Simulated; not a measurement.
MoPd (rock salt), relaxed and computed with several functionals (plane waves, PAW).

```
functional  a (Å)  ΔH_f (eV/atom)  B₀ by P(V) fit (GPa)
----------  -----  --------------  --------------------
PBEsol      5.145            1.14                   192
PBE         5.214            1.10                   170
r²SCAN      5.184            1.17                   184
```

Typed or built starts, not in the databases checked: MoPd, rock salt. Unstable at this level: MoPd, rock salt with PBEsol; MoPd, rock salt with r²SCAN. All cells were relaxed under the symmetry of their starts (and spin orders); stability against distortions was not tested throughout. Rows with no word on spin ran without spin polarisation. Scalar-relativistic: spin–orbit coupling is off unless named, which matters more the heavier the elements.

Potentials: the earlier of the program's two PAW sets. The files were generated under PBE; for other functionals the program regenerates the frozen cores, and for LDA and PBEsol the local potential too.

The program is a plane-wave DFT code.

Formation energies count from the lowest solids of the elements computed at the same level, not from gases.
